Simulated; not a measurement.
HCN on a (010) slab of P (Cmce (No. 64)), 2 planes, outer planes P (top) and P (bottom), 1 a cell of 55.4 Å², relaxed and still whole (its atoms last):

```
P C N H
1.0
     6.64505    0.00000    0.00000
     0.00000    8.33372    0.00000
     0.00000    0.00000   21.17835
P C N H
16 1 1 1
Direct
  0.25000 0.46405 0.37774
  0.25000 0.96405 0.37774
  0.75000 0.46405 0.37774
  0.75000 0.96405 0.37774
  0.50000 0.28595 0.37774
  0.50000 0.78595 0.37774
  0.00000 0.28595 0.37774
  0.00000 0.78595 0.37774
  0.74991 0.03638 0.47932
  0.75063 0.53653 0.47944
  0.25044 0.03656 0.47947
  0.24907 0.53662 0.47935
  0.50017 0.21401 0.47930
  0.49969 0.71281 0.47887
  0.00010 0.21355 0.47949
  0.99986 0.71507 0.47926
  0.67582 0.82423 0.62136
  0.82258 0.75121 0.62821
  0.53875 0.89132 0.61519
```

All numbers below come from DFT PBE+D3(BJ), scalar-relativistic, plane waves, PAW. Settings: cutoff 420 eV, Γ-centred mesh 3×3×1 on the computed 19-atom cell, Gaussian smearing of 0.10 eV; no spin polarisation. A dipole correction removes the field between periodic images along c.

It binds with 0.24 eV a molecule against the clean slab and the free molecule (no zero-point or thermal terms); its shortest contact is H–P 3.26 Å. Take first-order desorption with no barrier to adsorption, no reaction on the face and an assumed prefactor of 10^13 s⁻¹.

(1) How long does a molecule stay at 400 K?

(2) Where does its peak lie in a desorption experiment heated at 2 K/s?

(3) Is this physisorption or chemisorption?

The clean reference is an ideal cut relaxed in this small cell. 

Answers

(1) τ = ν⁻¹·exp(E/k_BT) with k_BT = 0.0345 eV: E/k_BT = 7.0, so τ ≈ 1×10^-10 s. At about one hit a site a second (10⁻⁶ mbar) the coverage is near τ × 1 s⁻¹, so a layer needs more than atmospheric pressure.

(2) The peak obeys E/(k_B·T_p²) = (ν/β)·exp(−E/k_BT_p). Solving gives T_p ≈ 92 K (E/k_BT_p = 30.3). An error of 0.1 eV in E moves it by about 38 K, and larger molecules have larger prefactors, which lowers it.

(3) The tightest contact, C–P 3.37 Å, is 1.84 times the sum of covalent radii, and deformation and lateral interaction add up to -0.03 eV; under 0.01 e cross the plane between them. This is physisorption.

Wall times, where recorded: PBE+D3(BJ) single point (3 runs, 3 to 19 atoms), 3.1 to 10 s each on 2 threads; PBE+D3(BJ) cell relaxation (4 atoms), 1.7 min on one thread; PBE+D3(BJ) relaxation (5 runs, 3 to 19 atoms), 8.6 s to 6 min each on 2 to 4 threads. They ran on various Arm Neoverse and Intel Xeon processors. Launch command of the longest: `dft run input.yaml --threads 2 --pin off --max-ram 6144MiB --backend cpu --events-out ev --progress --plain --runs-dir out`. The times give a sense of scale, and aren't a controlled comparison. The hosts were shared, and the program was a development build.
